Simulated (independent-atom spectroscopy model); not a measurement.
# X-ray reflectivity of CuO / Bi₂Se₃ / BaTiO₃ / ZnSe / Si

Simulated: specular X-ray reflectivity by Parratt recursion with Névot-Croce roughness and Henke factors; no beam divergence or background; θ is the grazing angle of incidence, not 2θ. Photon energy 6930.3 eV; layers from the top.

```tsv
layer	density (g/cm³)	thickness (nm)	roughness of its top (nm)
CuO	5.73	1.67	0.36
Bi₂Se₃	6.71	13.1	0.51
BaTiO₃	5.38	3.87	0.7
ZnSe	4.72	8.19	0.29
Si	2.33	substrate	0.91
```

(θ (°), log₁₀ R): (0.090, -0.01), (0.130, -0.02), (0.170, -0.03), (0.210, -0.04), (0.250, -0.05), (0.290, -0.07), (0.330, -0.12), (0.370, -0.23), (0.410, -0.52), (0.450, -0.82), (0.490, -1.27), (0.530, -1.69), (0.570, -1.47), (0.610, -1.50), (0.650, -1.83), (0.690, -2.22), (0.730, -2.18), (0.770, -2.16), (0.810, -2.37), (0.850, -2.60), (0.890, -2.57), (0.930, -2.55), (0.970, -2.69), (1.010, -2.91), (1.050, -2.96), (1.090, -2.93), (1.130, -3.04), (1.170, -3.32), (1.210, -3.44), (1.250, -3.26), (1.290, -3.18), (1.330, -3.27), (1.370, -3.53), (1.410, -3.78), (1.450, -3.81), (1.490, -3.77), (1.530, -3.77), (1.570, -3.78), (1.610, -3.78), (1.650, -3.85), (1.690, -4.04), (1.730, -4.30), (1.770, -4.33), (1.810, -4.17), (1.850, -4.10), (1.890, -4.17), (1.930, -4.34), (1.970, -4.51), (2.010, -4.56), (2.050, -4.53), (2.090, -4.52), (2.130, -4.54), (2.170, -4.60), (2.210, -4.71), (2.250, -4.83), (2.290, -4.88), (2.330, -4.83), (2.370, -4.77), (2.410, -4.79), (2.450, -4.91)

The reflectivity stays below one half from 0.41° on. Away from its ends the grid shows 9 minima deeper than 0.02 in log₁₀ R, and log₁₀ R is -4.9 at 2.45°.
